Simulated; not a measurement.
BeS (P6_422), relaxed and computed with several functionals (plane waves, PAW).

| functional | a (Å) | c (Å) | V (Å³/atom) | gap (eV) | ΔH_f (eV/atom) | B₀ by P(V) fit (GPa) | electron conductivity mass (mₑ) |
|---|---|---|---|---|---|---|---|
| r²SCAN | 3.450 | 7.832 | 13.46 | 3.18 | -0.88 | 104 | 0.41 |
| PBEsol | 3.424 | 7.746 | 13.11 | 2.48 | -0.81 | 105 | 0.40 |
| PBE | 3.452 | 7.811 | 13.43 | 2.66 | -0.75 | 99.6 | 0.43 |

Typed or built starts, not in the databases checked: BeS, P6_422 (Be on 3c, S on 3d). All cells were relaxed under the symmetry of their starts (and spin orders); stability against distortions was not tested throughout.

Potentials: the later of the program's two PAW sets.

The program is a plane-wave DFT code.

Formation energies count from the lowest solids of the elements computed at the same level, not from gases.
